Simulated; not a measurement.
Starting cell, hypothetical BiWN₃ (space group R3c):

```
CELL_PARAMETERS angstrom
      2.81371     1.62450     4.67717
     -2.81371     1.62450     4.67717
      0.00000    -3.24899     4.67717
ATOMIC_POSITIONS crystal
  W  0.73827 0.73827 0.73827
  W  0.23827 0.23827 0.23827
  Bi 0.50381 0.50381 0.50381
  Bi 0.00381 0.00381 0.00381
  N  0.40189 0.53212 0.95690
  N  0.95690 0.40189 0.53212
  N  0.53212 0.95690 0.40189
  N  0.03212 0.90189 0.45690
  N  0.45690 0.03212 0.90189
  N  0.90189 0.45690 0.03212
```

The atoms are displaced by Q × the pattern below (from a DFPT mode at Γ, largest move 1; Q in Å), at fixed cell.

```json
[
 {"atom": "W1", "x": "0.000", "y": "0.000", "z": "0.331"},
 {"atom": "W2", "x": "0.000", "y": "0.000", "z": "-0.331"},
 {"atom": "Bi3", "x": "0.000", "y": "0.000", "z": "1.000"},
 {"atom": "Bi4", "x": "0.000", "y": "0.000", "z": "-1.000"},
 {"atom": "N5", "x": "-0.230", "y": "-0.041", "z": "-0.075"},
 {"atom": "N6", "x": "0.150", "y": "-0.178", "z": "-0.075"},
 {"atom": "N7", "x": "0.079", "y": "0.219", "z": "-0.075"},
 {"atom": "N8", "x": "-0.230", "y": "0.041", "z": "0.075"},
 {"atom": "N9", "x": "0.079", "y": "-0.219", "z": "0.075"},
 {"atom": "N10", "x": "0.150", "y": "0.178", "z": "0.075"}
]
```

The numbers are results of PBEsol (plane waves to 420 eV, PAW, scalar-relativistic), not measurements. k mesh 7×7×7 (Γ-centred), Fermi-Dirac smearing 0.05 eV. The energy includes the smearing's −TS. BiWN3 is run without spin polarisation. BiWN3 was placed on the given prototype; in this space group it isn't among the measured cells at hand, so it is a hypothetical phase, unless it forms under other conditions. BiWN3 was relaxed with its symmetry unable to fall. Spin-orbit coupling is left out, though Bi and W are heavy. The zero of ΔE is the undisplaced structure.

```json
[
 {"Q (Å)": "-0.180", "ΔE (meV/cell)": "238.7"},
 {"Q (Å)": "-0.150", "ΔE (meV/cell)": "withheld"},
 {"Q (Å)": "-0.120", "ΔE (meV/cell)": "105.6"},
 {"Q (Å)": "-0.090", "ΔE (meV/cell)": "59.3"},
 {"Q (Å)": "-0.060", "ΔE (meV/cell)": "26.3"},
 {"Q (Å)": "-0.030", "ΔE (meV/cell)": "6.6"},
 {"Q (Å)": "0.000", "ΔE (meV/cell)": "0.0"},
 {"Q (Å)": "0.030", "ΔE (meV/cell)": "6.6"},
 {"Q (Å)": "0.060", "ΔE (meV/cell)": "26.3"},
 {"Q (Å)": "0.090", "ΔE (meV/cell)": "59.3"},
 {"Q (Å)": "0.120", "ΔE (meV/cell)": "105.6"},
 {"Q (Å)": "0.150", "ΔE (meV/cell)": "withheld"},
 {"Q (Å)": "0.180", "ΔE (meV/cell)": "238.7"}
]
```

### Question
Fit an even polynomial form (powers 2, 4) to the given rows and predict ΔE at Q = -0.150.

### Answer
Least squares on the 11 given rows: ΔE = (7305)·Q² + (1912)·Q⁴, in meV/cell with Q in Å; root-mean-square residual 0.02 meV/cell. At -0.150 the fit gives 165.3 meV/cell; the calculation gives 165.4 meV/cell, so the interpolation is off by -0.1 (-0.1 %). The quadratic term alone would give 164.4 meV/cell.

(For displaced atoms, the force is minus the slope of the energy, and its curvature is a force constant, which sets phonon frequencies.)
